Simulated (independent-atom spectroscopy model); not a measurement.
## X-ray reflectivity of NiO / TiSi₂ / GaN

Calculated: specular X-ray reflectivity by Parratt recursion with Névot-Croce roughness and Henke factors; no beam divergence or background; θ is the grazing angle of incidence, not 2θ. Photon energy 6930.3 eV; layers from the top.

| layer | density (g/cm³) | thickness (nm) | roughness of its top (nm) |
| --- | --- | --- | --- |
| NiO | 6.31 | 15.5 | 0.63 |
| TiSi₂ | 3.55 | 8.04 | 0.56 |
| GaN | 6.15 | substrate | 0.27 |

| θ (°) | log₁₀ R |
| --- | --- |
| 0.1 | 0.00 |
| 0.15 | -0.01 |
| 0.2 | -0.01 |
| 0.25 | -0.01 |
| 0.3 | -0.02 |
| 0.35 | -0.04 |
| 0.4 | -0.13 |
| 0.45 | -0.40 |
| 0.5 | -1.88 |
| 0.55 | -1.40 |
| 0.6 | -1.36 |
| 0.65 | -1.80 |
| 0.7 | -2.11 |
| 0.75 | -2.23 |
| 0.8 | -2.76 |
| 0.85 | -2.74 |
| 0.9 | -2.30 |
| 0.95 | -2.30 |
| 1 | -2.73 |
| 1.05 | -4.36 |
| 1.1 | -3.20 |
| 1.15 | -2.89 |
| 1.2 | -3.06 |
| 1.25 | -3.52 |
| 1.3 | -3.66 |
| 1.35 | -3.59 |
| 1.4 | -3.99 |
| 1.45 | -4.55 |
| 1.5 | -3.73 |
| 1.55 | -3.50 |
| 1.6 | -3.68 |
| 1.65 | -4.42 |
| 1.7 | -5.06 |
| 1.75 | -4.13 |
| 1.8 | -4.07 |
| 1.85 | -4.46 |
| 1.9 | -5.17 |
| 1.95 | -4.73 |
| 2 | -4.65 |
| 2.05 | -5.25 |
| 2.1 | -5.75 |
| 2.15 | -4.71 |
| 2.2 | -4.53 |
| 2.25 | -4.75 |
| 2.3 | -5.49 |
| 2.35 | -5.54 |
| 2.4 | -5.06 |
| 2.45 | -5.12 |
| 2.5 | -5.75 |
| 2.55 | -6.77 |
| 2.6 | -5.59 |
| 2.65 | -5.51 |
| 2.7 | -5.94 |
| 2.75 | -6.14 |
| 2.8 | -5.59 |
| 2.85 | -5.45 |
| 2.9 | -5.63 |
| 2.95 | -6.06 |
| 3 | -6.07 |
| 3.05 | -5.88 |

The reflectivity stays below one half from 0.45° on. Away from its ends the grid shows 12 minima deeper than 0.02 in log₁₀ R, and log₁₀ R is -5.9 at 3.05°.
